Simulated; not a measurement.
CsI (CsCl type, Pm-3m) at seven volumes, the unnamed program at the PBE level (PAW), scaled uniformly. One row is withheld.

| V (Å³/atom) | P (GPa) | gap on the k-mesh (eV) |
|---|---|---|
| 46.234 | 1.18 | 3.99 |
| 47.759 | ? | ? |
| 49.283 | 0.32 | 3.78 |
| 50.807 | 0.00 | 3.69 |
| 52.331 | -0.27 | 3.60 |
| 53.855 | -0.50 | 3.52 |
| 55.380 | -0.68 | 3.45 |

### Question
Fit the shown pressures and predict the withheld one.

### Answer
P = (3/2)B₀(x^(7/2) − x^(5/2))[1 + (3/4)(B′ − 4)(x − 1)] with x = (V₀/V)^(2/3). Least squares on the six rows gives V₀ = 50.795 Å³/atom, B₀ = 9.8 GPa, B′ = 5.13. At V = 47.759, x = 1.0419 and P = 0.71 GPa. The run itself gave 0.71 GPa.

### Question
Do the same for the gap.

### Answer
A parabola in y = ln(V/V₀) gives E_g = 3.69 + (-3.0)y + (2)y² eV; at y = -0.0616 that is 3.88 eV. The run gave 3.88 eV.

The PBE relaxation kept the symmetry of its start. Spin–orbit coupling is left out wherever it is not named.

Potentials: the later of the program's two PAW sets.
